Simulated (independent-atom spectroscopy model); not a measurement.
Simulated ion backscattering from a thin film (Rutherford cross sections with L'Ecuyer screening, mean atomic weights, no energy loss or resonances); ideal resolution, and atoms about as light as the ion give no peak. Conditions: 1.5 MeV ⁴He ions, scattering angle 150°.

Question: Which composition gives this spectrum?

```
energy (keV)  relative intensity
         410                0.73
         577                 5.7
        1364               100.0
```

In this model the signal per atom, relative to the largest, is 0.00728 for the peak at 410, 0.0142 for the peak at 577, 1.00 for the peak at 1364.

A. Gd₂CO₄
B. Gd₂CO₂
C. Gd₂CO₃
D. GdCO₄

Answer: D. Assignments: 410 C, 577 O, 1364 Gd. Intensity over signal per atom gives C 0.73/0.00728 ≈ 100, O 5.7/0.0142 ≈ 400, Gd 100.0/1.00 ≈ 100, in the ratio 1 : 4 : 1.
